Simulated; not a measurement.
NaHO in space group Cmcm (No. 63; Na on 4c, H on 4c, O on 4c) under volume change, DFT-PBE with PAW potentials, shape and atoms relaxed at each volume.

```
V (Å³/atom)  E − E(relaxed) (meV/atom)  P (GPa)  gap on the k-mesh (eV)
-----------  -------------------------  -------  ----------------------
10.339                             5.9     2.19                    3.15
10.680                             2.3     1.23                    3.04
11.021                             0.5     0.51                    2.93
11.362                             0.0     0.00                    2.83
11.702                             0.3    -0.31                    2.74
12.043                             1.1    -0.50                    2.66
12.384                             2.2    -0.54                    2.59
```

Task: What does a third-order Birch–Murnaghan fit give for V₀, B₀ and B′?

Result: V₀ = 11.37 Å³/atom, B₀ = 12.9 GPa, B′ = 13.8.

Task: How does the gap respond to pressure near equilibrium?

Result: dE_g/d ln V ≈ -3.1 eV, so dE_g/dP = −(dE_g/d ln V)/B₀ ≈ 240 meV/GPa (for the gap sampled on this mesh).

The first step of the workflow began from a Materials Project structure, measured or hypothetical; the Crystallography Open Database copy checked does not list it. COD files the formula under space group No. 11, so this cell is another polymorph or a model. Whether it is the stable phase at ambient conditions was not checked. The cell was relaxed with PBE under the symmetry of its start; whether a distortion lowers the energy is not shown.

Potentials: the later of the program's two PAW sets.
